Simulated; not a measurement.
Crystals of one structure type (zinc blende) and one family of elements, relaxed and computed with an electronic-structure code at the LDA level (PAW).

```tsv
crystal	V (Å³/atom)	B₀ by P(V) fit (GPa)
BN	5.73	401
GaN	11.05	202
BP	11.32	176
AlP	20.06	89.9
AlAs	22.29	?
InP	24.72	71.2
```

Task: Fit a straight line to ln B₀ against ln V and predict the withheld value.

Result: Least squares on the 5 shown rows: ln B₀ = -1.20 × ln V + (8.115), with a scatter of 4 %. For AlAs this gives 80.6. The run itself gave 75.4. This miss is larger than the typical scatter, but GaN, one of the fitted rows, lies at least as far from the line, so it doesn't single out AlAs.

All cells were relaxed under the symmetry of their starts (and spin orders); stability against distortions was not tested throughout. Scalar-relativistic: spin–orbit coupling is off unless named, which matters more the heavier the elements.

Potentials: the earlier of the program's two PAW sets. The files were generated under PBE; for other functionals the program regenerates the frozen cores, and for LDA and PBEsol the local potential too.
